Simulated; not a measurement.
Input:

Input:
```yaml
crystal:
  lattice:
    - [4.6707157498, 0.0, 0.0]
    - [0.0, 9.1460837964, 0.0]
    - [0.0, 0.0, 14.6549916669]
  atoms:
    - { symbol: S, position: [0.0096453669, 0.317881064, 0.8862997097] }
    - { symbol: S, position: [0.9903546331, 0.682118936, 0.1137002903] }
    - { symbol: S, position: [0.9903546331, 0.682118936, 0.8862997097] }
    - { symbol: S, position: [0.0096453669, 0.317881064, 0.1137002903] }
    - { symbol: S, position: [0.5096453669, 0.182118936, 0.6137002903] }
    - { symbol: S, position: [0.4903546331, 0.817881064, 0.3862997097] }
    - { symbol: S, position: [0.4903546331, 0.817881064, 0.6137002903] }
    - { symbol: S, position: [0.5096453669, 0.182118936, 0.3862997097] }
    - { symbol: S, position: [0.5, 0.5, 0.273958535] }
    - { symbol: S, position: [0.5, 0.5, 0.726041465] }
    - { symbol: S, position: [0.0, 0.0, 0.226041465] }
    - { symbol: S, position: [0.0, 0.0, 0.773958535] }
    - { symbol: S, position: [0.23556806, 0.7235203666, 0.0] }
    - { symbol: S, position: [0.76443194, 0.2764796334, 0.0] }
    - { symbol: S, position: [0.73556806, 0.7764796334, 0.5] }
    - { symbol: S, position: [0.26443194, 0.2235203666, 0.5] }
    - { symbol: S, position: [0.7594828545, 0.8680830489, 0.8581161378] }
    - { symbol: S, position: [0.2405171455, 0.1319169511, 0.1418838622] }
    - { symbol: S, position: [0.2405171455, 0.1319169511, 0.8581161378] }
    - { symbol: S, position: [0.7594828545, 0.8680830489, 0.1418838622] }
    - { symbol: S, position: [0.2594828545, 0.6319169511, 0.6418838622] }
    - { symbol: S, position: [0.7405171455, 0.3680830489, 0.3581161378] }
    - { symbol: S, position: [0.7405171455, 0.3680830489, 0.6418838622] }
    - { symbol: S, position: [0.2594828545, 0.6319169511, 0.3581161378] }
kpoints:
  mp_grid: { grid: [6, 3, 2] }
hamiltonian:
  xc: r2scan
  dispersion: d4
  pseudopotentials: { kind: paw }
scf:
  occupations: { method: gaussian, width: 0.01 }
relax:
  f_tol: 0.01
  max_steps: 60
  cell: { stress_tol: 0.008 }
output: { eigenvalues: true }
```

Output (shortened):

```
Pseudopotential: S, paw, valence charge 6
Functional definition: r2SCAN
Crystal: 24 atoms, lattice volume = 626.043 Å³
Basis set: ecut = 500 eV, 15937 PW (Γ), exchange–correlation on 144×288×432 points (64 copies of the dense FFT grid, shifted against one another)
Bands: 96, of which v1, the nominal top of the filled ones, is band 72 counted from 1 (71 counted from 0)
Symmetry: 8 space group operations
Space group: Pnnm (ITA 58), of the structure as read, at distance tolerance 8.6e-5 Å
k-points: 16 of 36
SCF 1 converged in 8 iterations: F = -21741.600000 eV  dr2 = 1.49e-8
relax step   1: F+E_penalty+E_count = -21741.59999987 eV  Δ(F+E_penalty+E_count) = +0.000e0 eV  max|allowed force component| = 4.171e-3 eV/Å  Δτ_max = 0.0000 Å  P = -0.005 GPa  Ω = 626.043 Å³  (8 SCF iters, dr2 threshold 1.00e-7 eV, accepted)
Crystal: 24 atoms, lattice volume = 625.579 Å³
Basis set: ecut = 500 eV, 15929 PW (Γ), exchange–correlation on 144×288×432 points (64 copies of the dense FFT grid, shifted against one another)
SCF 2 converged in 7 iterations: F = -21741.600057 eV  dr2 = 5.22e-11
relax step   2: F+E_penalty+E_count = -21741.60005704 eV  Δ(F+E_penalty+E_count) = -5.718e-5 eV  max|allowed force component| = 5.880e-3 eV/Å  Δτ_max = 0.0022 Å  P = +0.001 GPa  Ω = 625.579 Å³  energy of the carried Pulay correction = +5.064e-5 eV  (7 SCF …
Crystal: 24 atoms, lattice volume = 625.626 Å³
SCF 3 converged in 6 iterations: F = -21741.600083 eV  dr2 = 1.20e-10
relax step   3: F+E_penalty+E_count = -21741.60008292 eV  Δ(F+E_penalty+E_count) = -2.588e-5 eV  max|allowed force component| = 1.556e-3 eV/Å  Δτ_max = 0.0010 Å  P =  0.000 GPa  Ω = 625.626 Å³  energy of the carried Pulay correction = +4.554e-5 eV  (6 SCF …
Crystal: 24 atoms, lattice volume = 625.672 Å³
SCF 4 converged in 7 iterations: F = -21741.600085 eV  dr2 = 4.73e-12
relax step   4: F+E_penalty+E_count = -21741.60008509 eV  Δ(F+E_penalty+E_count) = -2.166e-6 eV  max|allowed force component| = 1.269e-3 eV/Å  Δτ_max = 0.0005 Å  P =  0.000 GPa  Ω = 625.672 Å³  energy of the carried Pulay correction = +4.076e-5 eV  (7 SCF iters, accepted)
Crystal: 24 atoms, lattice volume = 625.672 Å³
SCF 5 converged in 7 iterations: F = -21741.600043 eV  dr2 = 4.22e-12
relax step   5: F+E_penalty+E_count = -21741.60004323 eV  Δ(F+E_penalty+E_count) = +4.186e-5 eV  max|allowed force component| = 1.269e-3 eV/Å  Δτ_max = 0.0000 Å  P =  0.000 GPa  Ω = 625.672 Å³  stress off target by 1.63e-3 GPa  SCF on the basis re-selected at …
SCF converged after 7 iterations
Stability not checked: this state was not tested for a lower state beside it, because too few of the mixer's solves of this state at the end of the SCF gave a …
Free energy (F): -21741.600043 eV
Harris-Foulkes:  -21741.600043 eV  (|F-HF|=7.28e-12)
Internal energy: -21741.600043 eV  (E = F + TS)
E sigma→0 (E₀):  -21741.600043 eV
Fermi energy:    3.577765 eV
--- Per-component energies (eV) ---
  E_band       = -573.439654
  E_kinetic    = 2538.298391
  E_local      = -4393.620652  (includes V_loc(G=0)·N_el)
  E_nonlocal   = 689.447842
  E_hartree    = 1426.451752
  E_xc         = -2182.139729
  E_vxc        = -2250.672332  (∫ρ·V_xc dr)
  E_paw        = -14626.444421  (= ΣΔE_a)
  E_vpaw       = -122.149928  (= ΣTr[D̂ρ^β])
  E_aug_tail   = 0.000023  (compensation charges beyond the density's cutoff)
  E_vtau       = 112.353515  (kinetic-family band-sum trace: ∫τ·v_τ [+ j·A + Jᵃ·Aᵃ] dr)
  E_ewald      = -5188.606821
  E_disp       = -2.352025  (pairwise vdW)
  E_core_change = -2.634402  (= ΣΔE_core)
  E_smearing   =  0.000000  (= −TS)
  E_closure    = 0.000000  (closes the sum)
  Σ components = -21741.600043   (vs F -21741.600043, Δ=0.00e0)
--- Forces (eV/Å), atoms counted from 1 ---
  atom   1  S      0.00081891     0.00009351    -0.00018187
  atom   2  S     -0.00081891    -0.00009351     0.00018187
  atom   3  S     -0.00081891    -0.00009351    -0.00018187
  atom   4  S      0.00081891     0.00009351     0.00018187
  atom   5  S      0.00081891    -0.00009351     0.00018187
  atom   6  S     -0.00081891     0.00009351    -0.00018187
  atom   7  S     -0.00081891     0.00009351     0.00018187
  atom   8  S      0.00081891    -0.00009351    -0.00018187
  atom   9  S      0.00000000     0.00000000     0.00036493
  atom  10  S      0.00000000     0.00000000    -0.00036493
  atom  11  S      0.00000000     0.00000000    -0.00036493
  atom  12  S      0.00000000     0.00000000     0.00036493
  atom  13  S      0.00033824    -0.00126880     0.00000000
  atom  14  S     -0.00033824     0.00126880     0.00000000
  atom  15  S      0.00033824     0.00126880     0.00000000
  atom  16  S     -0.00033824    -0.00126880     0.00000000
  atom  17  S      0.00046140     0.00119153    -0.00006256
  atom  18  S     -0.00046140    -0.00119153     0.00006256
  atom  19  S     -0.00046140    -0.00119153    -0.00006256
  atom  20  S      0.00046140     0.00119153     0.00006256
  atom  21  S      0.00046140    -0.00119153     0.00006256
  atom  22  S     -0.00046140     0.00119153    -0.00006256
  atom  23  S     -0.00046140     0.00119153     0.00006256
  atom  24  S      0.00046140    -0.00119153    -0.00006256
  max |Σ_I F_I| component: 3.25e-18 eV/Å
--- Stress (GPa, compression-positive) ---
       -0.001035       0.000000       0.000000
        0.000000       0.001631       0.000000
        0.000000       0.000000      -0.001101
  P = ⅓ Tr σ = -0.0002 GPa (-0.002 kbar)
--- Band table (eV; the first three rows and the last of 16) ---
  k-point 0: bands = ["-14.6654", "-14.5660", "-14.2449", "-14.1557", "-14.1235", "-14.1207", "-13.0863", "-13.0275", "-13.0231", "-12.9477", "-11.5432", "-11.3443", "-11.2433", "-11.2028", "-9.3689", "-9.2391", "-9.2175", "-9.1550", "-7.4426", "-7.3401", …
  k-point 1: bands = ["-14.6228", "-14.6228", "-14.1755", "-14.1755", "-14.1400", "-14.1400", "-13.0568", "-13.0568", "-12.9876", "-12.9876", "-11.4443", "-11.4443", "-11.2225", "-11.2225", "-9.2907", "-9.2907", "-9.1982", "-9.1982", "-7.3989", "-7.3989", …
  k-point 2: bands = ["-14.6170", "-14.5598", "-14.2081", "-14.2064", "-14.1810", "-14.1446", "-13.0450", "-13.0296", "-13.0026", "-12.9999", "-11.4200", "-11.3168", "-11.2463", "-11.2257", "-9.3278", "-9.3261", "-9.2790", "-9.2491", "-7.3637", "-7.3342", …
  k-point 15: bands = ["-14.4551", "-14.4551", "-14.0905", "-14.0905", "-14.0647", "-14.0647", "-13.0002", "-13.0002", "-12.9771", "-12.9771", "-11.4860", "-11.4860", "-11.3132", "-11.3132", "-9.5320", "-9.5320", "-9.5146", "-9.5146", "-7.4919", "-7.4919", …
--- Relaxed structure (4 steps of the walk, 4 accepted, 1 SCFs on fresh bases) ---
  F+E_penalty+E_count = -21741.60004323 eV   max|allowed force component| = 1.269e-3 eV/Å   (the final SCF, on the basis selected at the relaxed cell)
  cell:  # Å, volume = 625.6721 Å³
    - [4.668763589039858, 0.0, 0.0]
    - [0.0, 9.143954103574846, 0.0]
    - [0.0, 0.0, 14.655845945748723]
  atoms:
    - { symbol: S, position: [0.010008273221241945, 0.3178972812009504, 0.8863083338485233] }
    - { symbol: S, position: [0.989991726778758, 0.6821027187990497, 0.11369166615147666] }
    - { symbol: S, position: [0.989991726778758, 0.6821027187990497, 0.8863083338485233] }
    - { symbol: S, position: [0.010008273221241945, 0.3178972812009504, 0.11369166615147666] }
    - { symbol: S, position: [0.5100082732212419, 0.18210271879904966, 0.6136916661514765] }
    - { symbol: S, position: [0.48999172677875796, 0.8178972812009503, 0.38630833384852326] }
    - { symbol: S, position: [0.48999172677875796, 0.8178972812009503, 0.6136916661514765] }
    - { symbol: S, position: [0.5100082732212419, 0.18210271879904966, 0.38630833384852326] }
    - { symbol: S, position: [0.49999999999999994, 0.49999999999999994, 0.2739630020488808] }
    - { symbol: S, position: [0.49999999999999994, 0.49999999999999994, 0.726036997951119] }
    - { symbol: S, position: [0.0, 0.0, 0.22603699795111906] }
    - { symbol: S, position: [0.0, 0.0, 0.7739630020488808] }
    - { symbol: S, position: [0.23539688539348133, 0.7233727251107028, 0.0] }
    - { symbol: S, position: [0.7646031146065188, 0.2766272748892971, 0.0] }
    - { symbol: S, position: [0.7353968853934812, 0.7766272748892971, 0.49999999999999994] }
    - { symbol: S, position: [0.2646031146065186, 0.22337272511070289, 0.49999999999999994] }
    - { symbol: S, position: [0.7591778785350931, 0.8681621507214131, 0.8581153289940578] }
    - { symbol: S, position: [0.24082212146490684, 0.13183784927858688, 0.14188467100594196] }
    - { symbol: S, position: [0.24082212146490684, 0.13183784927858688, 0.8581153289940578] }
    - { symbol: S, position: [0.7591778785350931, 0.8681621507214131, 0.14188467100594196] }
    - { symbol: S, position: [0.25917787853509316, 0.6318378492785869, 0.6418846710059419] }
    - { symbol: S, position: [0.7408221214649069, 0.3681621507214131, 0.358115328994058] }
    - { symbol: S, position: [0.7408221214649069, 0.3681621507214131, 0.6418846710059419] }
    - { symbol: S, position: [0.25917787853509316, 0.6318378492785869, 0.358115328994058] }
```

Cost: very roughly 11 core-minutes on shared cores.

The first step of the workflow began from a Materials Project structure, measured or hypothetical; the Crystallography Open Database files this formula in space group No. 58, but the cells were not matched. It is not the phase usual at ambient conditions (space group No. 70). The cell was relaxed with r²SCAN+D4 under the symmetry of its start; its stability against distortions is not shown here.

Potentials: the later of the program's two PAW sets.

The program is a plane-wave DFT code.
